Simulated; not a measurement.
Relaxed lattice of TeAs against the dispersion correction

Method: plane-wave DFT with PAW (420 eV, 500 eV for r²SCAN). Each run relaxes cell and atoms to zero pressure from this start:

```
Te As
1.0
     0.00000    2.96767    2.96767
     2.96767    0.00000    2.96767
     2.96767    2.96767    0.00000
Te As
1 1
Direct
  0.50000 0.50000 0.50000
  0.00000 0.00000 0.00000
```

* Γ-centred k-mesh: 12×12×12
* occupation rule: Gaussian smearing, 0.1 eV
* spin treatment: unpolarised

Lengths are those of the conventional cell, space group Fm-3m.

| dispersion correction | a (Å) | volume (Å³/atom) | gap on mesh (eV) |
| --- | --- | --- | --- |
| PBEsol, none | 5.848 | 25.00 | metal |
| PBEsol, D3(BJ) | 5.775 | 24.07 | metal |
| PBEsol, D3(BJ)+ATM | 5.783 | 24.17 | metal |
| r2SCAN, none | 5.904 | 25.73 | metal |
| r2SCAN, rVV10 | 5.878 | 25.38 | metal |

**Question.** What does PBEsol, D4 give?

**Answer.** It gives:

```
dispersion correction a (Å) volume (Å³/atom) gap on mesh (eV)
           PBEsol, D4  5.802             24.41             metal
```

Cost: 6 runs of about 7.1 core-minutes in all, on Intel Xeon Processor @ 2.50GHz (Skylake/Cascade Lake) (shared hosts).